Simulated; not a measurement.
Q: Monolayer Ta$_{2}$F$_{2}$N (M2XT2 MXene (fcc sites)-type, P-3m1 in the vacuum cell, 5 atoms) is relaxed with the unnamed program at the r²SCAN+D4 level (PAW). What in-plane lattice and thickness result?

A: a = 2.838 Å; 5.98 Å between the outermost nuclei.

Electronic character: metallic. Work function: 4.94 eV. Gap with spin–orbit coupling: none. Bader charges: F -0.74, Ta +1.59, N -1.71 e.

The layer was typed in or built on a layer type; whether it exists free-standing was not checked. Symmetry was held in the r²SCAN+D4 relaxation; its stability against distortions is not shown here. The workflow began spin-polarised and lost its moments. Scalar-relativistic: spin–orbit coupling is off unless named, which matters more the heavier the elements.

Potentials: the later of the program's two PAW sets.
